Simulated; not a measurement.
The start is a generated trial cell of NiSb in the CoSn structure type. The structure is fully relaxed (lattice and positions, P = 0) with PBEsol (plane waves to 420 eV, PAW, scalar-relativistic). The first steps use a coarse 7×7×8 k-mesh.

Starting cell:
```
NiSb
1.0
    5.26449     0.00000     0.00000
   -2.63224     4.55918     0.00000
    0.00000     0.00000     4.24799
Ni Sb
3 3
Cartesian
  2.63224   0.00000   0.00000
  1.31612   2.27959   0.00000
 -1.31612   2.27959   0.00000
  0.00000   0.00000   0.00000
  0.00000   3.03945   2.12399
  2.63224   1.51973   2.12399
```
Spin-polarised start, with parallel moments on Ni.

### Question
How does the volume per atom move from start to end?

### Answer
+1.4 %, from 16.99 to 17.24 Å³/atom.

### Question
How do the shortest distances between atoms change?

### Answer
The closest pairs of elements (up to four, under 3.6 Å), start → end: Ni–Sb 2.61 → 2.58 Å; Ni–Ni 2.63 → 2.70 Å; Sb–Sb 3.04 → 3.11 Å.

### Question
What magnetic moments remain?

### Answer
Zero (the starting moments vanished).

The space group stays P6/mmm (No. 191) (the run could not lower it); the end is AFLOW prototype AB_hP6_191_f_ad (B35, as in CoSn), with 6 atoms in the primitive cell. Final values are on a 10×10×11 k-mesh of the relaxed cell. No spin polarisation in the result: the starting moments vanished. The relaxed primitive cell holds an odd number of electrons. A magnetic state may lie lower.

The run could not lose the symmetry of its start; a randomly shaken copy of 12 atoms returns to this structure.

All atoms sit on sites fixed by symmetry, so only the cell could relax.

The relaxed structure here is a generated cell of NiSb: the first start was made by placing the elements on the sites of a structure type, and the end was not matched to a known phase here, so it may be hypothetical.
